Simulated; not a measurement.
Geometry optimisation: input, command and trajectory.

```yaml
crystal:
  lattice:
    - [5.4998681138, 0.0, 0.0]
    - [0.0, -5.4998681138, 0.0]
    - [0.0, 0.0, -5.4998681138]
  atoms:
    - { symbol: In, position: [0.0, 1.0, 1.0] }
    - { symbol: In, position: [0.5, 0.5, 1.0] }
    - { symbol: In, position: [0.5, 1.0, 0.5] }
    - { symbol: In, position: [0.0, 0.5, 0.5] }
    - { symbol: "N", position: [0.25, 0.25, 0.25] }
    - { symbol: "N", position: [0.75, 0.75, 0.25] }
    - { symbol: "N", position: [0.75, 0.25, 0.75] }
    - { symbol: Bi, position: [0.25, 0.75, 0.75] }
basis:
  ecutwfc: 420
kpoints:
  mp_grid: { grid: [6, 6, 6] }
hamiltonian:
  xc: pbe
scf:
  occupations: { method: gaussian, width: 0.1 }
output:
  forces: true
  stress: true
  eigenvalues: true
relax:
  adjacent_minimum: "off"
  f_tol: 0.015
  max_steps: 60
  cell: { stress_tol: 0.15 }
```

```bash
dft run input.yaml --threads 1 --pin off --max-ram 2560MiB --backend cpu --events-out ev --progress --plain --runs-dir out
```

Level of theory: DFT PBE, scalar-relativistic, plane waves, PAW.

Of 6 frames 5 are shown, positions in Å and forces in eV/Å; the SCF threshold varies from step to step. Steps run on the plane waves of an earlier cell, with a Pulay correction in the pressure. The basis is chosen afresh for the last frame, the zero of the energies, and at times for earlier ones too; energy and pressure step there, also at an unchanged geometry.

```xyz
8
Lattice="5.4999 0.0000 0.0000 0.0000 -5.4999 0.0000 0.0000 0.0000 -5.4999" Properties=species:S:1:pos:R:3:forces:R:3 pbc="T T T" step=1 free_energy_over_end_meV_per_atom=562.54 pressure_GPa=9.23
In    0.0000   -5.4999   -5.4999   -4.5160   -4.5160   -4.5160
In    2.7499   -2.7499   -5.4999    4.5160    4.5160   -4.5160
In    2.7499   -5.4999   -2.7499    4.5160   -4.5160    4.5160
In    0.0000   -2.7499   -2.7499   -4.5160    4.5160    4.5160
N     1.3750   -1.3750   -1.3750    0.0000    0.0000    0.0000
N     4.1249   -4.1249   -1.3750    0.0000    0.0000    0.0000
N     4.1249   -1.3750   -4.1249    0.0000    0.0000    0.0000
Bi    1.3750   -4.1249   -4.1249    0.0000    0.0000    0.0000
8
Lattice="5.5315 0.0000 0.0000 0.0000 -5.5315 0.0000 0.0000 0.0000 -5.5315" Properties=species:S:1:pos:R:3:forces:R:3 pbc="T T T" step=2 free_energy_over_end_meV_per_atom=79.15 pressure_GPa=0.52
In   -0.1132   -5.6447   -5.6447   -1.3414   -1.3414   -1.3414
In    2.8790   -2.6525   -5.6447    1.3414    1.3414   -1.3414
In    2.8790   -5.6447   -2.6525    1.3414   -1.3414    1.3414
In   -0.1132   -2.6525   -2.6525   -1.3414    1.3414    1.3414
N     1.3829   -1.3829   -1.3829    0.0000    0.0000    0.0000
N     4.1486   -4.1486   -1.3829    0.0000    0.0000    0.0000
N     4.1486   -1.3829   -4.1486    0.0000    0.0000    0.0000
Bi    1.3829   -4.1486   -4.1486    0.0000    0.0000    0.0000
8
Lattice="5.5041 0.0000 0.0000 0.0000 -5.5041 0.0000 0.0000 0.0000 -5.5041" Properties=species:S:1:pos:R:3:forces:R:3 pbc="T T T" step=3 free_energy_over_end_meV_per_atom=11.27 pressure_GPa=0.22
In   -0.1645   -5.6685   -5.6685   -0.4723   -0.4723   -0.4723
In    2.9165   -2.5876   -5.6685    0.4723    0.4723   -0.4723
In    2.9165   -5.6685   -2.5876    0.4723   -0.4723    0.4723
In   -0.1645   -2.5876   -2.5876   -0.4723    0.4723    0.4723
N     1.3760   -1.3760   -1.3760    0.0000    0.0000    0.0000
N     4.1280   -4.1280   -1.3760    0.0000    0.0000    0.0000
N     4.1280   -1.3760   -4.1280    0.0000    0.0000    0.0000
Bi    1.3760   -4.1280   -4.1280    0.0000    0.0000    0.0000
8
Lattice="5.4901 0.0000 0.0000 0.0000 -5.4901 0.0000 0.0000 0.0000 -5.4901" Properties=species:S:1:pos:R:3:forces:R:3 pbc="T T T" step=4 free_energy_over_end_meV_per_atom=0.11 pressure_GPa=0.33
In   -0.1918   -5.6819   -5.6819   -0.0582   -0.0582   -0.0582
In    2.9369   -2.5532   -5.6819    0.0582    0.0582   -0.0582
In    2.9369   -5.6819   -2.5532    0.0582   -0.0582    0.0582
In   -0.1918   -2.5532   -2.5532   -0.0582    0.0582    0.0582
N     1.3725   -1.3725   -1.3725    0.0000    0.0000    0.0000
N     4.1176   -4.1176   -1.3725    0.0000    0.0000    0.0000
N     4.1176   -1.3725   -4.1176    0.0000    0.0000    0.0000
Bi    1.3725   -4.1176   -4.1176    0.0000    0.0000    0.0000
8
Lattice="5.4934 0.0000 0.0000 0.0000 -5.4934 0.0000 0.0000 0.0000 -5.4934" Properties=species:S:1:pos:R:3:forces:R:3 pbc="T T T" step=6 free_energy_over_end_meV_per_atom=0.00 pressure_GPa=0.14
In   -0.1953   -5.6887   -5.6887   -0.0090   -0.0090   -0.0090
In    2.9420   -2.5514   -5.6887    0.0090    0.0090   -0.0090
In    2.9420   -5.6887   -2.5514    0.0090   -0.0090    0.0090
In   -0.1953   -2.5514   -2.5514   -0.0090    0.0090    0.0090
N     1.3733   -1.3733   -1.3733    0.0000    0.0000    0.0000
N     4.1200   -4.1200   -1.3733    0.0000    0.0000    0.0000
N     4.1200   -1.3733   -4.1200    0.0000    0.0000    0.0000
Bi    1.3733   -4.1200   -4.1200    0.0000    0.0000    0.0000
```

It took 2.3 min on 1 thread of Intel(R) Xeon(R) Platinum 8488C (Sapphire Rapids), with other jobs on the host, peak memory 0.5 GiB.

Spin–orbit coupling is left out, which can shift energies with elements as heavy as these.